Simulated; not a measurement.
**Computed properties of AlCo3**

AlCo3:
```cif
data_AlCo3
_chemical_formula_sum 'Al1 Co3'
_space_group_name_H-M_alt 'P 1'
_space_group_IT_number 1
_cell_length_a 3.58586
_cell_length_b 3.58586
_cell_length_c 3.58586
_cell_angle_alpha 90.000
_cell_angle_beta 90.000
_cell_angle_gamma 90.000
loop_
_space_group_symop_operation_xyz
  'x, y, z'
loop_
_atom_site_label
_atom_site_type_symbol
_atom_site_fract_x
_atom_site_fract_y
_atom_site_fract_z
_atom_site_occupancy
Al1 Al 0.00000 0.00000 0.00000 1
Co1 Co 0.50000 0.50000 0.00000 1
Co2 Co 0.00000 0.50000 0.50000 1
Co3 Co 0.50000 0.00000 0.50000 1
```
The run is spin-polarised; directions of the spins, atom by atom: 0 ↑ ↑ ↑.

Space group Pm-3m (No. 221), Cu3Au type; conventional cell a = b = c = 3.586 Å, α = β = γ = 90.00°.

Method: DFT-r²SCAN with PAW potentials. Structure relaxed to zero pressure with the same functional. Other levels are named where they apply.

**Cell and energy**

```
Quantity                                                       Value
-----------------------------------------------------  -------------
Volume per atom                                             11.53 Å³
Density                                                   7.34 g/cm³
Formation energy from the elements (no fitted shifts)  -0.16 eV/atom
```

**Electronic structure**

```
Property                                                                    Result
------------------------------------  --------------------------------------------
Electronic character                                             metallic (no gap)
Density of states at the Fermi level  0.55 states/eV per atom (mean over ±0.08 eV)
```

**Magnetism**

```
Item                      Result
--------------  ----------------
Magnetic order     ferromagnetic
Net moment      1.14 μB per atom
```

**Mechanics**

```
Property                                                             Value
----------------------------------  --------------------------------------
Bulk modulus (Birch–Murnaghan fit)                                 162 GPa
Pressure derivative B′                                                 4.4
Mechanical stability                stable (all eigenvalues of C positive)
```

**Charges**

```
Item                         Result
-------------  --------------------
Bader charges  Al +1.86, Co -0.62 e
```

The workflow started from a Materials Project entry (that database holds measured and hypothetical structures alike); the Crystallography Open Database copy checked does not list it. Its standing as an ambient phase is unchecked. The r²SCAN relaxation kept the symmetry of its start; its stability against distortions is not shown here. The final state is ferromagnetic, chosen from 4 collinear starts compared on coarse meshes (ties went to the first, and starts can fall back to one state), not a proven ground state. Other orbital occupations within this spin state were not tried. For itinerant 3d metals, meta-GGAs of the SCAN family and hybrids are commonly reported to give too large moments. Point labels and valley counts follow the cell and symmetry of the run, lower than the named group. The references are the lowest solids computed at this level, not always the standard phases.

Potentials: the later of the program's two PAW sets.
